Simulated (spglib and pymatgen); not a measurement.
Space group Fm-3m (No. 225); a = b = c = 8.1824 Å, α = β = γ = 90.00°

```
atom  site  symmetry       x       y       z
----  ----  --------  ------  ------  ------
K       8c      -43m  0.2500  0.2500  0.2500
Te      4a      m-3m  0.0000  0.0000  0.0000
```

Task: Do the factor-group analysis of the Γ-point phonons.

Result: Point group m-3m, 3 atoms in the primitive cell, 9 modes. Γ = T2g + 2T1u. Acoustic: T1u. IR active: T1u. Raman active: T2g. Silent: none. (Labels as in phonopy's character tables, standard setting.)

Task: Can this crystal be polar, piezoelectric or chiral, and how many independent tensor components has it?

Result: 
| Item | Result |
|---|---|
| Point group | m-3m |
| Centre of inversion | yes |
| Chiral (Sohncke) group | no |
| Spontaneous polarisation | forbidden |
| Dielectric tensor | 1 independent; non-zero ε11, ε22, ε33 |
| Piezoelectric tensor | all zero |
| Elastic tensor | 3 independent; non-zero C11, C12, C13, C22, C23, C33, C44, C55, C66 |

(Cartesian frame: a along x, b in the xy plane; Voigt indices.)

Coordinates from mp-1747 of the Materials Project (computed, not measured). By spglib and pymatgen, symprec 0.01 Å.
